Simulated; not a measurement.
AgNO3:
```
AgNO3
1.0
    2.53616     1.46425     2.68584
   -2.53616     1.46425     2.68584
    0.00000    -2.92851     2.68584
Ag N O
1 1 3
Direct
  0.99376   0.99376   0.99376
  0.57507   0.57507   0.57507
  0.43480   0.43480   0.86295
  0.86295   0.43480   0.43480
  0.43480   0.86295   0.43480
```

Relaxed with r²SCAN+D4. Special points in fractions of this cell's reciprocal vectors: Γ (0.000, 0.000, 0.000); T (0.500, 0.500, 0.500); H2 (0.635, 0.365, 0.500); H0 (0.500, -0.365, 0.365); L (0.500, 0.000, 0.000); S0 (0.432, -0.432, 0.000); S2 (0.568, 0.000, 0.432); F (0.500, 0.000, 0.500).

Q: List the band energies nearest the valence-band maximum at these points for r²SCAN+D4 with spin–orbit coupling in a plane-wave PAW code.

A: In eV from the valence-band maximum; about four levels below and three above (degenerate sets whole), none deeper than 8.9 eV; points with the same levels are listed once.

| k | below | above |
|---|---|---|
| Γ | -0.76 -0.76 -0.65 -0.65 | 2.71 2.71 3.49 3.49 |
| T | -0.72 -0.72 -0.62 -0.62 | 2.00 2.00 5.59 5.59 |
| H2 | -0.79 -0.67 -0.43 -0.37 | 2.53 2.53 5.82 5.82 |
| L | -0.59 -0.59 0.00 0.00 | 3.37 3.37 5.48 5.48 |
| S0 | -0.90 -0.75 -0.33 -0.22 | 3.30 3.31 5.85 5.85 |
| F | -0.92 -0.92 -0.24 -0.24 | 3.27 3.27 5.83 5.83 |

Space group R3m. The first step of the workflow began from a Materials Project structure, measured or hypothetical; the Crystallography Open Database files this formula in space group No. 160, but the cells were not matched. Whether it is the stable phase at ambient conditions was not checked. The r²SCAN+D4 relaxation kept the symmetry of its start; its stability against distortions is not shown here. The run is not spin-polarised.

Potentials: the later of the program's two PAW sets.
